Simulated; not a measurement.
Consider the following.

Be3Al:
```
CELL_PARAMETERS angstrom
      3.47947     0.00000     0.00000
      0.00000     3.47947     0.00000
      0.00000     0.00000     3.47947
ATOMIC_POSITIONS crystal
  Be 0.00000 0.50000 0.50000
  Be 0.50000 0.50000 0.00000
  Be 0.50000 0.00000 0.50000
  Al 0.00000 0.00000 0.00000
```

This is the PBE-relaxed structure.

**Question.** All from the unnamed program at the PBE level (PAW), unless another level is named. Give the formation energy from the elements (no fitted shifts).

**Answer.** 0.29 eV/atom.

**Question.** What about the density of states at the Fermi level?

**Answer.** 0.39 states/eV per atom (mean over ±0.08 eV).

Space group Pm-3m (Cu3Au type). A made-up cell: these elements were put on the sites of a structure type; neither database checked (COD, Materials Project) lists it. Whether it is the stable phase at ambient conditions was not checked. The cell was relaxed with PBE under the symmetry of its start; whether a distortion lowers the energy is not shown. The references are the lowest solids computed at this level, not always the standard phases.

Potentials: the earlier of the program's two PAW sets.
